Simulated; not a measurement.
Computed with an electronic-structure code (plane waves, PAW, 420 eV cutoff): PBE, scalar-relativistic, collinear spin, 14×14×14 k-mesh, Gaussian smearing of 0.05 eV. The datasets are the program's generated set soft_2.

A compound XZn2 has these computed properties.

```yaml
Space_group: Immm (No. 71)
Conventional_cell: a = 2.975 Å, b = 4.599 Å, c = 8.883 Å, α = 90.00°, β = 90.00°, γ = 90.00°
Volume: 20.25 Å³/atom
Band_gap: zero (metallic)
Density_of_states_at_the_Fermi_level: 1.2 states/(eV·atom)
Magnetic_state: ferromagnetic
Site_spin_moments: X 0.91 μB
Spin_moment_of_the_cell: 1.24 μB
Bader_charges: X 0.72; Zn -0.36 e
f_electrons_orthogonalised_atomic_orbitals: X 1.91
Formation_energy_from_the_elements_0_K_uncorrected: 0.17 eV/atom (unstable against the elements)
```

Sites: X on 2a, Zn on 4i.

Question: Which element is X?
A. Ra
B. Th
C. Ac
D. Pa

Answer: D. X is Pa, so the compound is PaZn2.

This is a trial structure made by placing the elements on a prototype's sites, so it needn't be the stable form.

Scalar-relativistic only: spin–orbit splittings of the heavy atoms' levels are missing. The run wasn't fully tested for a lower electronic state. Site moments are of spin, integrated over atomic spheres. The moments were started parallel, and the real magnetic order may be another.

The run behind this (3 atoms in its input, 2 SCF iterations) took 61 s on 2 threads (processor not recorded). The program was a development build.
